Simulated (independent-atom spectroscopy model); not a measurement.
Calculated: angle-resolved photoelectron peak ratio of a uniform film on a substrate, with effective attenuation lengths from TPP-2M inelastic mean free paths (nominal band gaps) corrected for elastic scattering by the single-scattering albedo, Dirac-Hartree-Slater cross sections, magic-angle geometry in the dipole approximation. Angles are from the surface normal. Film ZnSe (4.77 g/cm³) on InP (4.81 g/cm³), photon energy 1486.7 eV, peaks Zn 2p3/2 (film) and In 3d5/2 (substrate).

Attenuation lengths: 0.915 nm for the film peak in the film, 1.74 nm for the substrate peak in the film and 1.98 nm in the substrate.

Question: The model is R = R∞·[1 − exp(−d/(L_f cos θ))]/exp(−d/(L_s cos θ)), with L_f and L_s the lengths of the film and substrate peaks in the film, and R∞ = 0.6694 the ratio of the two bulk signals. How thick is the film?

```
emission angle (°)  film/substrate ratio
                 0                 0.729
                10                 0.741
                20                 0.781
                30                 0.857
                40                 0.988
                45                  1.09
                50                  1.22
                55                  1.41
```

Answer: d = 0.93 nm. At normal emission 1 − exp(−d/L_f) = 0.638 and exp(−d/L_s) = 0.586, which gives R ≈ 0.729.
